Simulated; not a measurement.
In LDA in a plane-wave PAW code, BaTiO$_{3}$ in the orthorhombic phase (Amm2; Ba on 2a, Ti on 2b, O on 4e, O on 2a) relaxes to a = 3.923 Å, b = 5.588 Å, c = 5.598 Å. Ba has 12 nearest neighbours from 2.73 Å (cuboctahedral). Against the elements it lies at -3.33 eV/atom, with no fitted shifts.

It is gapped at this level: 2.03 eV (indirect). Electrons at the band edge weigh 0.42, 0.69, 1.00 mₑ (principal values). The hole mass is 0.81, 1.4, 2.6 mₑ (principal values).

An equation-of-state fit gives a bulk modulus of 149 GPa. Born charges are Ba +2.80, Ti +6.69, O -3.25 to -3.12 e. Without the LO–TO term the highest mode at Γ lies at 511 cm^-1.

This is a known low-temperature phase of the composition, computed here at zero pressure and temperature. Symmetry was held in the LDA relaxation. At this level the phase is dynamically unstable (imaginary phonons). The run is not spin-polarised. The references are the lowest solids computed at this level, not always the standard phases (solids in place of the gases). Spin–orbit coupling is left out wherever it is not named.

Potentials: the later of the program's two PAW sets.
